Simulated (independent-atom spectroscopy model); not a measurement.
**Microprobe k-ratios of V₅Se₈**

Material: V₅Se₈, density 5.633 g/cm³ (from a DFT-relaxed cell). Simulated microprobe data: single-scattering Monte Carlo (8000 tracks, Dirac elastic cross sections, Joy-Luo stopping), k-ratios against notional pure-element standards, absorption on the way out, no fluorescence or Coster-Kronig feeding. H to Be give no line.

Beam 15 keV at normal incidence, take-off angle 52.5°.

| line | mass share (%) | k-ratio | k / mass fraction | escaping fraction | mean depth (nm) |
| --- | --- | --- | --- | --- | --- |
| V Kα | 28.7 | 0.296 | 1.03 | 0.96 | 260 |
| Se Lα | 71.3 | 0.629 | 0.88 | 0.71 | 330 |

Run: 0.75 s of CPU time on 1 thread of Intel(R) Xeon(R) Processor @ 2.60GHz (shared host), peak memory 0.87 GiB. The time includes the standards where they had not yet been cached.
